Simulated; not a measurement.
Rh:
```xyz
1
Lattice="0.0000 1.8771 1.8771 1.8771 0.0000 1.8771 1.8771 1.8771 0.0000" Properties=species:S:1:pos:R:3 pbc="T T T"
Rh     0.0000     0.0000     0.0000
```

Relaxed with LDA. Special points in fractions of this cell's reciprocal vectors: Γ (0.000, 0.000, 0.000); X (0.500, 0.000, 0.500); U (0.625, 0.250, 0.625); K (0.375, 0.375, 0.750); L (0.500, 0.500, 0.500); W (0.500, 0.250, 0.750).

Problem. List the band energies nearest the Fermi level at these points for DFT-LDA with PAW potentials.

Solution. In eV from the Fermi level; up to six levels below and three above (degenerate sets whole), none deeper than 8.9 eV; … stands for higher levels left out; points with the same levels are listed once.

```tsv
k	below	above
Γ	-8.32 -3.30 -3.30 -3.30 -1.04 -1.04	…
X	-6.71 -6.34	0.61 1.07 1.07
U	-5.87 -5.06 -2.20 -0.72	0.41 …
L	-6.50 -3.37 -3.37	0.63 0.63 …
W	-5.34 -4.05 -4.05 -1.28	1.07 …
```

Space group Fm-3m (fcc (Cu type)). Symmetry was held in the LDA relaxation. No spin polarisation was allowed. Spin–orbit coupling is left out wherever it is not named.

Potentials: the earlier of the program's two PAW sets. The files were generated under PBE; for other functionals the program regenerates the frozen cores, and for LDA and PBEsol the local potential too.
